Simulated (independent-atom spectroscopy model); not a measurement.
# X-ray reflectivity of MoS₂ / GaAs

Model calculation of the specular X-ray reflectivity by Parratt recursion with Névot-Croce roughness and Henke factors; no beam divergence or background; θ is the grazing angle of incidence, not 2θ. Photon energy 8047.8 eV; layers from the top.

| layer | density (g/cm³) | thickness (nm) | roughness of its top (nm) |
| --- | --- | --- | --- |
| MoS₂ | 4.71 | 16.5 | 0.66 |
| GaAs | 5.32 | substrate | 0.93 |

| θ (°) | log₁₀ R |
| --- | --- |
| 0.1 | -0.02 |
| 0.15 | -0.03 |
| 0.2 | -0.04 |
| 0.25 | -0.06 |
| 0.3 | -0.19 |
| 0.35 | -0.97 |
| 0.4 | -1.35 |
| 0.45 | -1.72 |
| 0.5 | -1.99 |
| 0.55 | -2.17 |
| 0.6 | -2.35 |
| 0.65 | -2.56 |
| 0.7 | -2.76 |
| 0.75 | -2.91 |
| 0.8 | -3.03 |
| 0.85 | -3.16 |
| 0.9 | -3.33 |
| 0.95 | -3.49 |
| 1 | -3.61 |
| 1.05 | -3.71 |
| 1.1 | -3.83 |
| 1.15 | -3.97 |
| 1.2 | -4.11 |
| 1.25 | -4.23 |
| 1.3 | -4.33 |
| 1.35 | -4.43 |
| 1.4 | -4.56 |
| 1.45 | -4.70 |
| 1.5 | -4.81 |
| 1.55 | -4.92 |
| 1.6 | -5.02 |
| 1.65 | -5.15 |
| 1.7 | -5.27 |
| 1.75 | -5.40 |
| 1.8 | -5.50 |
| 1.85 | -5.61 |
| 1.9 | -5.73 |
| 1.95 | -5.86 |
| 2 | -5.99 |
| 2.05 | -6.10 |

The reflectivity stays below one half from 0.35° on. Away from its ends the grid shows no minima deeper than 0.02 in log₁₀ R, and log₁₀ R is -6.1 at 2.05°.
